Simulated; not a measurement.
An input (plane waves, PAW) for RaS, relaxed from a wurtzite start to space group P6_3/mmc (read at 0.02 Å) that has something wrong with it:

```yaml
crystal:
  lattice:
    - [5.469254011337, 2.886754823541e-11, 0.0]
    - [-2.734627005694, 4.736512913553, 0.0]
    - [0.0, 0.0, 6.4803048162]
  atoms:
    - { symbol: Ra, position: [0.6666666666667, 0.3333333333333, 0.0626] }
    - { symbol: Ra, position: [0.3333333333333, 0.6666666666667, 0.5626] }
    - { symbol: S, position: [0.6666666666667, 0.3333333333333, 0.5626] }
    - { symbol: S, position: [0.3333333333333, 0.6666666666667, 0.0626] }
basis:
  ecutwfc: 600
  ecutrho_ratio: 5
kpoints:
  mp_grid: { grid: [6, 6, 4] }
hamiltonian:
  xc: pbesol
scf:
  occupations: { method: gaussian, width: 0.05 }
  max_iter: 75
output:
  forces: true
  stress: true
magnetization:
  spin_polarized: 2.5
```

Launched as:
```sh
dft run input.yaml --threads 4 --pin off --max-ram 4096MiB --backend cpu --events-out ev --progress --plain --runs-dir out
```

Question: What is wrong with it?

Answer: A value of the wrong type. Against the sound input: magnetization.spin_polarized: 2.5 (the cap on iterations is only a precaution).

What the program printed:

```
Error: YAML parse error: error: line 25 column 19: invalid boolean (strict mode expects true/false)
  --> <input>:25:19
   |
```

The input was refused before any iteration. It ran for 0.01 s on 4 threads of AMD EPYC 9R45 96-Core Processor (Zen 5) (shared host), peak memory 0.031 GiB. The run before the change (PBEsol, 600 eV, 6×6×4 mesh) gave:

| run | P (GPa) | gap on the mesh (eV) | cell moment (μB) | largest force component (eV/Å) |
| --- | --- | --- | --- | --- |
| sound | 0.0 | 2.30 | – | 0.000 |

This is a trial structure: the heavier alkaline earths' oxides and chalcogenides take the rock-salt structure.

Of that run: Semilocal functionals underestimate band gaps, commonly by a third or more.
